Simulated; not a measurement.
K2HgBr4 and its competing phases

All numbers below come from DFT PBE, scalar-relativistic, plane waves, PAW. Settings: cutoff 420 eV, Γ-centred meshes spaced at most about 0.3 Å⁻¹, and about 0.25 Å⁻¹ or finer for metals (2π included), Gaussian smearing. No spin polarisation.

Energies over the elements count from the elements' standard structures at the same level, with no fitted energy shifts. The references include crystalline Br and crystalline Hg.

All energies are static (0 K, no zero-point motion). No dispersion correction is applied, so the spacing and binding between layers, chains or molecules are poorly described (HgBr2 Cmc2_1). These runs have no spin–orbit coupling, which can matter for Hg. The reference form of Br is held partly by dispersion forces, which this level lacks.

The competitors are the elements and 12 reference phases of this chemical system (from databases or known types, among them HgBr, HgBr2, K2Hg7, K3Hg, K3Hg11, K5Hg7, KBr, KHg), relaxed at the same level; other known phases may be missing.

The candidate was reached from: perovskite family, T-prime layers.

```cif
data_structure
_symmetry_space_group_name_H-M 'I4/mmm'
_symmetry_Int_Tables_number 139
_cell_length_a 5.5918
_cell_length_b 5.5918
_cell_length_c 17.1976
_cell_angle_alpha 90.000
_cell_angle_beta 90.000
_cell_angle_gamma 90.000
_cell_volume 537.74
loop_
_atom_site_label
_atom_site_type_symbol
_atom_site_symmetry_multiplicity
_atom_site_Wyckoff_symbol
_atom_site_fract_x
_atom_site_fract_y
_atom_site_fract_z
_atom_site_occupancy
K1 K 4 e 0.50000 0.50000 0.15256 1
Hg1 Hg 2 a 0.00000 0.00000 0.00000 1
Br1 Br 4 c 0.50000 0.00000 0.00000 1
Br2 Br 4 d 0.50000 0.00000 0.25000 1
```

Task: Where does it stand against these competitors?

Result: Not stable. Its formation energy is -1.052 eV/atom. The lowest competing mixture at this composition is this:

| phase | space group | source | share of atoms | ΔE_f (eV/atom) |
| --- | --- | --- | --- | --- |
| HgBr2 | Cmc2_1 (No. 36) | COD | 0.4286 | -0.488 |
| KBr | Fm-3m (No. 225) | COD | 0.5714 | -1.769 |

The mixture lies at -1.220 eV/atom, and the candidate lies 168 meV/atom above it. The candidate matches no cell in the subsets of the Crystallography Open Database and the Materials Project at hand. It is metastable at best. Whether it is a true minimum wasn't tested by phonons.
